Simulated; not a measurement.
With the unnamed program at the PBE level (PAW), Mo₂N in the anti-anatase structure (I4_1/amd) relaxes to a = 4.254 Å, c = 8.025 Å. N has 6 nearest neighbours from 2.09 Å (octahedral). Its formation energy from the elements is -0.26 eV/atom, with no fitted shifts.

Electronic character: metallic (no gap). Gap from PBE with spin–orbit coupling: none (metallic).

An equation-of-state fit gives a bulk modulus of 289 GPa. The highest mode at Γ lies at 611 cm⁻¹. Bader charges are Mo +0.76, N -1.52 e.

The first step of the workflow began from a Materials Project structure, measured or hypothetical; the Crystallography Open Database files this formula in space group No. 141, but the cells were not matched. Its standing as an ambient phase is unchecked. Symmetry was held in the PBE relaxation. At this level the phase is dynamically unstable (imaginary phonons). The run is not spin-polarised. As this level gives no gap, phonon frequencies hold no LO–TO term and depend on the k-mesh and smearing (Fermi–Dirac, 0.1 eV here). The references are the lowest solids computed at this level, not always the standard phases (solids in place of the gases). Spin–orbit coupling is left out wherever it is not named.

Potentials: the later of the program's two PAW sets.
